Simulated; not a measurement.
Values for one crystal, relaxed and computed with plane-wave PAW LDA; other levels are named.

```yaml
volume_per_atom: 11.56 Å³
electronic_character: metallic (no gap)
highest_zone_centre_frequency: 81.7 meV
Young's modulus: 419 GPa
Bulk modulus (Birch–Murnaghan fit): 278 GPa
Poisson's ratio: 0.25
Formation energy from the elements (no fitted shifts): -2.06 eV/atom
```

### Question
Pick the material that matches.
(A) TiSi, CsCl type
(B) TiS, NiAs type
(C) ZrN, NiAs type
(D) TaS2, R3m (Pearson symbol hR6)

### Answer
C, ZrN, NiAs type

Space group P6_3/mmc (NiAs type). The workflow started from a Materials Project entry (that database holds measured and hypothetical structures alike); the Crystallography Open Database copy checked does not list it. It is not the phase usual at ambient conditions (space group No. 225). Symmetry was held in the LDA relaxation; of distortions, only those at the zone centre were tested. No spin polarisation was allowed. The references are the lowest solids computed at this level, not always the standard phases (solids in place of the gases). Spin–orbit coupling is left out wherever it is not named.

Potentials: the later of the program's two PAW sets.
